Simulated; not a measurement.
CuI (CsCl type, space group No. 221) at seven volumes, plane-wave PAW PBEsol, scaled uniformly. One row is withheld.

```tsv
V (Å³/atom)	P (GPa)
20.172	?
20.837	3.17
21.502	1.52
22.167	0.00
22.832	-1.33
23.497	-2.35
24.162	-3.17
```

Fit the shown pressures and predict the withheld one.

P = (3/2)B₀(x^(7/2) − x^(5/2))[1 + (3/4)(B′ − 4)(x − 1)] with x = (V₀/V)^(2/3). Least squares on the six rows gives V₀ = 22.156 Å³/atom, B₀ = 45.3 GPa, B′ = 4.66. At V = 20.172, x = 1.0645 and P = 5.29 GPa. The run itself gave 5.41 GPa.

Space group Pm-3m (CsCl type). The start of the workflow was typed in or built on a structure type; neither database checked (COD, Materials Project) lists it. It is not the phase usual at ambient conditions (space group No. 216). The PBEsol relaxation kept the symmetry of its start. At this level the phase is dynamically unstable (imaginary phonons). The workflow began spin-polarised and lost its moments. Its formation energy is positive at this level, so the cell may be metastable or incomplete. Spin–orbit coupling is left out wherever it is not named.

Potentials: the earlier of the program's two PAW sets. The files were generated under PBE; for other functionals the program regenerates the frozen cores, and for LDA and PBEsol the local potential too.
